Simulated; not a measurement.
HfB$_{2}$: stiffness from a series of strains

```xyz
3
Lattice="3.1400 0.0000 0.0000 -1.5700 2.7193 0.0000 0.0000 0.0000 3.4800" Properties=species:S:1:pos:R:3 pbc="T T T"
Hf    0.0000    0.0000    0.0000
B     0.0000    1.8129    1.7400
B     1.5700    0.9064    1.7400
```

Atom numbers follow the list: Hf1, B2, B3.

The cell comes from COD entry 1510711, which wasn't checked; take it as a given geometry.

Spin–orbit coupling is left out, though it moves levels of the heavy atoms by tenths of an eV or more.

Level of theory: DFT, PBEsol, all-electron LAPW, scalar-relativistic.

Numerical set-up: a Γ-centred 13×13×11 k mesh, Fermi–Dirac smearing of 0.05 eV, basis error target 0.5 meV/atom, no spin polarisation.

The strain is applied along the Cartesian axes of the cell as listed (γ is the engineering shear, twice εxy = εyz = εzx). Fractional coordinates are held (clamped ions).

σ is the change of stress from the unstrained cell, whose pressure is -4.31 GPa (positive in compression); in σ tension is positive, so slopes are stress–strain coefficients at that pressure. In a metal the k mesh adds noise.

Only quantities that a quadratic follows smoothly over the whole series are listed; rougher ones are left out.

```
      γ  σxy (GPa)  σyz (GPa)
-0.0300      -8.38      -8.11
-0.0200      -5.54      -5.35
 0.0000       0.00       0.00
 0.0100       2.68       2.59
 0.0200       5.28       5.10
 0.0300       7.79       7.54
```

(1) Fit the series and read off the stiffness at zero strain.

(2) One run, at γ = -0.0100, is withheld. Predict its row.

## Answers

(1) Least-squares fits y = p0 + p1 x + p2 x² to the rows give σxy (GPa): p1 = 270, p2 = -330; σyz (GPa): p1 = 261, p2 = -320.

(2) The fits give -2.73, -2.64; the run gave -2.74, -2.65.

Timing: 7 timed runs behind this (inputs of 3 atoms) needed 34 s to 2.2 min of wall time each (median 2.1 min), on one thread of Intel Xeon 6975P-C (Granite Rapids) or Intel Xeon Platinum 8488C (Sapphire Rapids). Launch command: `dft run input.yaml --threads 1 --pin off --max-ram 6144MiB --backend cpu --events-out ev --progress --plain --runs-dir out`. The hosts were shared, and the program was a development build.
